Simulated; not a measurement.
The relaxed structure here is a generated cell of Te: the first start was made by placing the elements on the sites of a structure type, and the end was not matched to a known phase here, so it may be hypothetical. Known forms of Te include space group No. 152.

A relaxed structure of Te. Space group Im-3m (No. 229), bcc (W type). Computed with r2SCAN (plane waves to 500 eV, PAW, scalar-relativistic).

Space group Im-3m (No. 229); a = 3.8480 Å, b = 3.8480 Å, c = 3.8480 Å, α = 90.00°, β = 90.00°, γ = 90.00°

```
atom  site  symmetry       x       y       z
----  ----  --------  ------  ------  ------
Te      2a      m-3m  0.0000  0.0000  0.0000
```
(The calculation used a cell of 1 atom; values per cell refer to that cell.)

```yaml
volume_per_atom: 28.49 Å³
band_gap: zero (metallic)
Density of states at the Fermi level: about 0.75 states/eV/atom (0.05 eV Fermi–Dirac broadening, 17×17×17 k-mesh)
shortest_distances: Te–Te 3.33 Å
k-mesh: 17×17×17
```

No spin polarisation in the result.

The run could not lower the symmetry of its start; a shaken copy of this end point relaxes with r2SCAN to Pm-3m (No. 221), 0.32 eV/atom lower.
